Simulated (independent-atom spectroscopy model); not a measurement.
# Neutron scattering length density of TbSi

Material: TbSi, density 7.117 g/cm³ (from a DFT-relaxed cell). Calculated from tabulated bound coherent scattering lengths (real part) and cross sections, with absorption scaled as 1/v; nuclear scattering only.

Wavelength 4 Å.

| Item | Value |
| --- | --- |
| Scattering length density | 2.63 × 10⁻⁶ Å⁻² |
| Critical q | 0.0115 Å⁻¹ |
| Absorption coefficient | 1.20 cm⁻¹ |
| Incoherent coefficient | 0.000183 cm⁻¹ |
| N × coherent cross section (no crystal structure) | 0.206 cm⁻¹ |
| 1/e length, absorption and incoherent | 8.32 mm |
| X-ray scattering length density at Cu Kα (rₑNΣf₁, Henke) | 45.3 × 10⁻⁶ Å⁻² |
